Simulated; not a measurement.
SiO₂ (Fd-3m), relaxed with r²SCAN (plane waves, PAW): a = 7.401 Å, b = 7.401 Å, c = 7.401 Å, α = 90.00°, β = 90.00°, γ = 90.00°.

```
Item                                  Result
------------------------------------  ------
gap (eV)                                6.05
ΔH_f (eV/atom)                         -2.97
B₀ by P(V) fit (GPa)                     157
K_Hill (GPa)                             158
G_Hill (GPa)                            57.7
ε∞                                      2.01
highest Γ mode, no LO–TO term (cm⁻¹)    1215
electron conductivity mass (mₑ)         0.60
Θ_D (K)                                  705
```

**Question.** The same phase is relaxed and computed with LDA in the same code. What are the cell and these values now?

**Answer.** a = 7.3782 Å, b = 7.3782 Å, c = 7.3782 Å, α = 90.00°, β = 90.00°, γ = 90.00°.

- gap (eV) = 5.33
- ΔH_f (eV/atom) = -2.90
- B₀ by P(V) fit (GPa) = 156
- K_Hill (GPa) = 156
- G_Hill (GPa) = 54.3
- ε∞ = 2.09
- highest Γ mode, no LO–TO term (cm⁻¹) = 1206
- electron conductivity mass (mₑ) = 0.61
- Θ_D (K) = 683

Not the usual ambient phase: SiO2, Fd-3m (Si on 8a, O on 16c). Unstable at this level: SiO2, Fd-3m (Si on 8a, O on 16c) with r²SCAN; SiO2, Fd-3m (Si on 8a, O on 16c) with LDA. All cells were relaxed under the symmetry of their starts (and spin orders); stability against distortions was not tested throughout.

Potentials: the later of the program's two PAW sets.

The program is a plane-wave DFT code.

Formation energies count from the lowest solids of the elements computed at the same level, not from gases.
